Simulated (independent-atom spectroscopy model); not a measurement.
## Electron backscattering and penetration of CsPPbO₄

Material: CsPPbO₄, density 5.391 g/cm³ (from a DFT-relaxed cell). Monte Carlo simulation with 6000 electron tracks, free-atom Dirac elastic cross sections and the Joy-Luo stopping power; no straggling, secondaries or channelling.

Beam tilt 70° from the normal.

| beam (keV) | backscatter coefficient | mean exit energy / beam energy | depth holding 99 % of tracks (nm) | median deposition depth (nm) | radius holding 90 % of exits (nm) |
| --- | --- | --- | --- | --- | --- |
| 2 | 0.58 | 0.76 | 48 | 9.3 | 31 |
| 3 | 0.59 | 0.77 | 84 | 18 | 53 |
| 30 | 0.65 | 0.85 | 3000 | 760 | 1700 |

Run: 0.79 s of CPU time on 1 thread of Intel(R) Xeon(R) Processor @ 2.60GHz (shared host), peak memory 0.87 GiB.
